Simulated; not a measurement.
LaN:
Space group Fm-3m (No. 225); a = b = c = 5.3053 Å, α = β = γ = 90.00°

| atom | site | symmetry | x | y | z |
|---|---|---|---|---|---|
| La | 4a | m-3m | 0.0000 | 0.0000 | 0.0000 |
| N | 4b | m-3m | 0.5000 | 0.5000 | 0.5000 |
(The calculation used a cell of 2 atoms; values per cell refer to that cell.)

This is the r²SCAN-relaxed structure.

All from r²SCAN in a plane-wave PAW code, unless another level is named. Give the band gap.

0.20 eV (direct).

Next, the formation energy from the elements (no fitted shifts)?

-1.51 eV/atom.

Give the valence-band maximum.

at X.

The first step of the workflow began from a Materials Project structure, measured or hypothetical; the Crystallography Open Database files this formula in space group No. 225, but the cells were not matched. Whether it is the stable phase at ambient conditions was not checked. Symmetry was held in the r²SCAN relaxation; whether a distortion lowers the energy is not shown. The references are the lowest solids computed at this level, not always the standard phases (solids in place of the gases). Spin–orbit coupling is left out wherever it is not named.

Potentials: the later of the program's two PAW sets.
